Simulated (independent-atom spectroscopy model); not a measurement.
**X-ray reflectivity of Si₃N₄ / SiC**

Calculated: specular X-ray reflectivity by Parratt recursion with Névot-Croce roughness and Henke factors; no beam divergence or background; θ is the grazing angle of incidence, not 2θ. Photon energy 6930.3 eV; layers from the top.

| layer | density (g/cm³) | thickness (nm) | roughness of its top (nm) |
| --- | --- | --- | --- |
| Si₃N₄ | 3 | 2.41 | 0.8 |
| SiC | 3.21 | substrate | 0.14 |

(θ (°), log₁₀ R): (0.100, -0.01), (0.150, -0.01), (0.200, -0.02), (0.250, -0.03), (0.300, -0.11), (0.350, -0.98), (0.400, -1.41), (0.450, -1.73), (0.500, -2.00), (0.550, -2.24), (0.600, -2.45), (0.650, -2.65), (0.700, -2.84), (0.750, -3.01), (0.800, -3.18), (0.850, -3.34), (0.900, -3.50), (0.950, -3.65), (1.000, -3.79), (1.050, -3.93), (1.100, -4.07), (1.150, -4.20), (1.200, -4.33), (1.250, -4.45), (1.300, -4.57), (1.350, -4.69), (1.400, -4.79), (1.450, -4.90), (1.500, -5.00), (1.550, -5.09), (1.600, -5.18), (1.650, -5.27), (1.700, -5.36), (1.750, -5.44), (1.800, -5.53), (1.850, -5.61), (1.900, -5.70), (1.950, -5.79), (2.000, -5.88), (2.050, -5.97), (2.100, -6.06), (2.150, -6.16), (2.200, -6.25), (2.250, -6.36), (2.300, -6.46), (2.350, -6.57), (2.400, -6.68), (2.450, -6.79), (2.500, -6.91), (2.550, -7.02), (2.600, -7.14), (2.650, -7.25), (2.700, -7.36), (2.750, -7.47), (2.800, -7.56), (2.850, -7.64), (2.900, -7.71), (2.950, -7.76), (3.000, -7.80), (3.050, -7.83)

The reflectivity stays below one half from 0.35° on. Away from its ends the grid shows no minima deeper than 0.02 in log₁₀ R, and log₁₀ R is -7.8 at 3.05°.
